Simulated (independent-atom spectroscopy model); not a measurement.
**Fe₁₄O₁₅: X-ray fluorescence**

Material: Fe₁₄O₁₅, density 5.536 g/cm³ (from a DFT-relaxed cell). Simulated primary fluorescence of a thick homogeneous sample (Sherman equation, xraylib cascade cross sections); no secondary enhancement or detector response. Only a fixed set of main lines is modelled (Kα, Kβ; from Sc Lℓ, Lη, Lα, Lβ1-4,6,15, Lγ1-3; from Gd Mα and Mβ, which are rough), and Siegbahn partners within 80 eV are merged at their weighted mean. Lines under 1 keV or 0.3 % are left out.

Conditions: 15 keV photons, incidence 90°, take-off 30° from the surface.

| energy (keV) | assignment | relative intensity | depth (μm) |
| --- | --- | --- | --- |
| 6.400 | Fe Kα1,2 | 100.0 | 11 |
| 7.058 | Fe Kβ1,3 | 16.3 | 13 |

The depth is the 1/e sampling depth of each line in this geometry.

No peak is listed for O: its lines are not excited, lie outside the range or fall under the cut.
